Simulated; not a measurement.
Relaxed structures of Pb for which phonons were computed (DFPT at Γ and, for small cells, zone-boundary points). These are r2SCAN (plane waves to 500 eV, PAW, scalar-relativistic) values and carry that method's errors.

```tsv
structure	E − E(Fm-3m, cF4, fcc (Cu type)) (eV/atom)	V (Å³/atom)
R-3m, hR1	0.13	33.06
Pm-3m, cP1, AFLOW prototype A_cP1_221_a (A_h)	0.13	33.19
Fm-3m, cF4, fcc (Cu type)	0.00	31.09
```

Task: Which of them are dynamically unstable at the sampled points?

Result: 
- R-3m, hR1: unstable, lowest mode about 30i cm⁻¹ (16×16×16 k-mesh)
- Pm-3m, cP1, AFLOW prototype A_cP1_221_a (A_h): unstable, lowest mode about 20i cm⁻¹ (14×14×14 k-mesh)
- Fm-3m, cF4, fcc (Cu type): nothing beyond 15i cm⁻¹

Probably no minimum, since a slightly shaken restart fell lower: R-3m, hR1 (by 0.12 eV/atom, to I4/mmm). Each run could gain symmetry but not lose that of its start, so entries can be saddle points. From databases, or of a type measured for this composition: Fm-3m, cF4, fcc (Cu type); the others are generated cells (placed on structure types, drawn at random, substituted or restacked) that were not matched to a known phase here. Static energies at zero pressure. No spin polarisation in the result.
